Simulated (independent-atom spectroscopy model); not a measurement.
**X-ray reflectivity of VO₂ / CuO / SiO₂**

Model calculation of the specular X-ray reflectivity by Parratt recursion with Névot-Croce roughness and Henke factors; no beam divergence or background; θ is the grazing angle of incidence, not 2θ. Photon energy 8047.8 eV; layers from the top.

| layer | density (g/cm³) | thickness (nm) | roughness of its top (nm) |
| --- | --- | --- | --- |
| VO₂ | 3.92 | 31.2 | 0.56 |
| CuO | 5.55 | 5.82 | 0.41 |
| SiO₂ | 2.2 | substrate | 0.86 |

```csv
θ (°),log₁₀ R
0.08,-0.02
0.11,-0.02
0.14,-0.03
0.17,-0.04
0.2,-0.05
0.23,-0.07
0.26,-0.12
0.29,-0.50
0.32,-0.66
0.35,-1.22
0.38,-1.42
0.41,-1.12
0.44,-1.93
0.47,-2.04
0.5,-1.55
0.53,-1.93
0.56,-4.24
0.59,-2.16
0.62,-2.10
0.65,-2.75
0.68,-3.26
0.71,-2.60
0.74,-2.72
0.77,-3.29
0.8,-3.19
0.83,-3.08
0.86,-3.41
0.89,-3.44
0.92,-3.21
0.95,-3.43
0.98,-4.18
1.01,-3.58
1.04,-3.32
1.07,-3.61
1.1,-4.90
1.13,-3.85
1.16,-3.53
1.19,-3.76
1.22,-4.88
1.25,-4.27
```

The reflectivity stays below one half from 0.29° on. Away from its ends the grid shows 9 minima deeper than 0.02 in log₁₀ R, and log₁₀ R is -4.3 at 1.25°. Above the critical angle this step would barely resolve the fastest fringes.
